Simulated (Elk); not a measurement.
An Elk run on PrAl with settings drawn from a wide range, so not all are converged; totals and levels move with the basis, and no second program has checked them. All numbers below come from Elk 11.2.3 with local patches, DFT, AM05, all-electron APW+lo, Dirac cores, scalar-relativistic bands. Elk's input is in atomic units.

Command: `OMP_NUM_THREADS=1 elk` The run took 0.01 s on 1 thread of AMD EPYC 9R45 96-Core Processor (Zen 5), on a shared host, peak memory 0.03 GiB.

```
tasks
  0
  110
  115
  15
  10
  21

xctype
  30

rgkmax
  7

gmaxvr
  16

lmaxapw
  10

lmaxo
  6

lmaxi
  3

nrmtscf
  1.5

nempty
  6

epspot
  1e-06

epsengy
  0.0001

maxscl
  60

swidth
  0.004

stype
  3

lradstp
  4

mixtype
  3

hmaxvr
  6

reducebf
  0.5

spinpol
  .true.

tforce
  .true.

lorbcnd
  .true.

autolinengy
  .true.

sppath
  './'

avec
  7.00861941354 0.00000000000 0.00000000000
  0.00000000000 7.00861941354 0.00000000000
  0.00000000000 0.00000000000 7.00861941354

atoms
  2
  'Pr.in'
  1
  0.500000000000 0.500000000000 0.500000000000   0.000 0.000 -0.200
  'Al.in'
  1
  0.000000000000 0.000000000000 0.000000000000   0.000 0.000 0.000

ngridk
  9 9 9

wplot
  120 100 1
  -0.55 0.3

plot1d
  8 30
  0.0000000000 0.0000000000 0.0000000000
  0.0000000000 0.5000000000 0.0000000000
  0.5000000000 0.5000000000 0.0000000000
  0.0000000000 0.0000000000 0.0000000000
  0.5000000000 0.5000000000 0.5000000000
  0.0000000000 0.5000000000 0.0000000000
  0.5000000000 0.5000000000 0.5000000000
  0.5000000000 0.5000000000 0.0000000000
```

Muffin-tin radii in the species files: Al 2.20, Pr 2.80 bohr.

Structure from Materials Project entry mp-10902 (possibly hypothetical), not relaxed further. The listed cell was then made from it by scaling, straining or moving an atom.

**Question.** What does the run give?

**Answer.** It refused before any iteration.
```
Error(init0): requested spin-polarised run with spin-unpolarised
 exchange-correlation functional
```
